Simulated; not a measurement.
KNbO₃:
```cif
data_K3Nb3O9
_chemical_formula_sum 'K3 Nb3 O9'
_space_group_name_H-M_alt 'R3m :H'
_space_group_IT_number 160
_space_group_name_Hall 'R 3 -2"'
_cell_length_a 5.73686
_cell_length_b 5.73686
_cell_length_c 7.06423
_cell_angle_alpha 90.000
_cell_angle_beta 90.000
_cell_angle_gamma 120.000
loop_
_atom_site_label
_atom_site_type_symbol
_atom_site_symmetry_multiplicity
_atom_site_Wyckoff_symbol
_atom_site_fract_x
_atom_site_fract_y
_atom_site_fract_z
_atom_site_occupancy
K1 K 3 a 0.00000 0.00000 0.98756 1
Nb1 Nb 3 a 0.00000 0.00000 0.50090 1
O1 O 9 b 0.16854 0.33707 0.30167 1
```
(The calculation used a cell of 5 atoms; values per cell refer to that cell.)

Relaxed with PBE.

### Question
Decompose the optical modes at the zone centre into irreducible representations, and say which are infrared and Raman allowed.

### Answer
Point group 3m: Γ_opt = 3A1 + A2 + 4E. Infrared: A1, E. Raman: A1, E.

### Question
Assign frequencies (DFPT, PBE (plane waves, PAW); without the LO–TO term).

### Answer
E 171, A1 173, A2 247, E 253, A1 279, E 280, E 503, A1 587 cm⁻¹.

This is a known low-temperature phase of the composition, computed here at zero pressure and temperature. The cell was relaxed with PBE under the symmetry of its start; of distortions, only those at the zone centre were tested. The run is not spin-polarised.

Potentials: the later of the program's two PAW sets.
